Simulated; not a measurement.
Te2Pt in space group P-3m1 (No. 164; Te on 2d, Pt on 1a), plane-wave PAW r²SCAN+D4, all energies at zero smearing, with the estimated change up to a 700 eV cutoff added, with one set of potentials and settings (totals compare only within such a set). Cell of 3 atoms (2 Te, 1 Pt): -26528.296 eV.

| element | reference phase | E (eV/atom) |
|---|---|---|
| Te | P3_121, 3 atoms in the cell | -6994.9777 |
| Pt | Fm-3m, 1 atoms in the cell | -12537.0380 |

Formation energy per atom, worked out: (-26528.296 − 2×(-6994.9777) − 1×(-12537.0380))/3 = -0.434 eV/atom (-42 kJ per mol of atoms), at 0 K, without zero-point energy or fitted corrections.

The r²SCAN+D4 relaxation kept the symmetry of its start; of distortions, only those at the zone centre were tested. No spin polarisation was allowed. The references are the lowest solids computed at this level, not always the standard phases. Scalar-relativistic: spin–orbit coupling is off unless named, which matters more the heavier the elements.

Potentials: the later of the program's two PAW sets.
